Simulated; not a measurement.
YOF in space group P4/nmm (No. 129; Y on 2c, O on 2b, F on 2a) under volume change, PBEsol in a plane-wave PAW code, shape and atoms relaxed at each volume.

| V (Å³/atom) | E − E(relaxed) (meV/atom) | P (GPa) | gap on the k-mesh (eV) |
|---|---|---|---|
| 11.941 | 53.0 | 15.66 | 5.31 |
| 12.335 | (withheld) | (withheld) | (withheld) |
| 12.729 | 5.3 | 4.38 | 5.16 |
| 13.122 | 0.0 | 0.00 | 5.05 |
| 13.516 | (withheld) | (withheld) | (withheld) |
| 13.910 | 17.9 | -6.88 | 4.85 |
| 14.303 | 38.1 | -9.56 | 4.76 |

Problem. What belongs in the gaps?

Solution. 
- 12.335, E − E(relaxed) (meV/atom): 22.2
- 12.335, P (GPa): 9.56
- 12.335, gap on the k-mesh (eV): 5.28
- 13.516, E − E(relaxed) (meV/atom): 4.7
- 13.516, P (GPa): -3.72
- 13.516, gap on the k-mesh (eV): 4.94

Problem. What does a third-order Birch–Murnaghan fit give for V₀, B₀ and B′?

Solution. V₀ = 13.12 Å³/atom, B₀ = 134 GPa, B′ = 4.5.

Problem. What average response of the gap to pressure follows from a straight line of gap against ln V through all seven volumes, with B₀ from the fit above?

Solution. dE_g/d ln V ≈ -3.2 eV, so dE_g/dP = −(dE_g/d ln V)/B₀ ≈ 24 meV/GPa (for the gap sampled on this mesh). This is an average over the whole range: the gap changes faster than this near equilibrium and flattens between the two smallest volumes.

The workflow started from a Materials Project entry (that database holds measured and hypothetical structures alike); the Crystallography Open Database copy checked does not list it. COD files the formula under space group No. 166, so this cell is another polymorph or a model. Its standing as an ambient phase is unchecked. Symmetry was held in the PBEsol relaxation; whether a distortion lowers the energy is not shown. The run is not spin-polarised. Spin–orbit coupling is left out wherever it is not named.

Potentials: the later of the program's two PAW sets.
